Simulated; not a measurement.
ScAl₃ (Cu3Au type, Pm-3m) under volume change, DFT-LDA with PAW potentials, scaled uniformly.

| V (Å³/atom) | E − E(relaxed) (meV/atom) | P (GPa) |
|---|---|---|
| 14.902 | 46.9 | 11.02 |
| 15.394 | 19.7 | 6.78 |
| 15.885 | 4.7 | 3.13 |
| 16.376 | 0.0 | 0.00 |
| 16.868 | 4.2 | -2.68 |
| 17.359 | 16.1 | -4.98 |
| 17.850 | 34.4 | -6.93 |

Q: What does a third-order Birch–Murnaghan fit give for V₀, B₀ and B′?

A: V₀ = 16.38 Å³/atom, B₀ = 96.2 GPa, B′ = 4.1.

The LDA relaxation kept the symmetry of its start. The run is not spin-polarised.

Potentials: the earlier of the program's two PAW sets. The files were generated under PBE; for other functionals the program regenerates the frozen cores, and for LDA and PBEsol the local potential too.
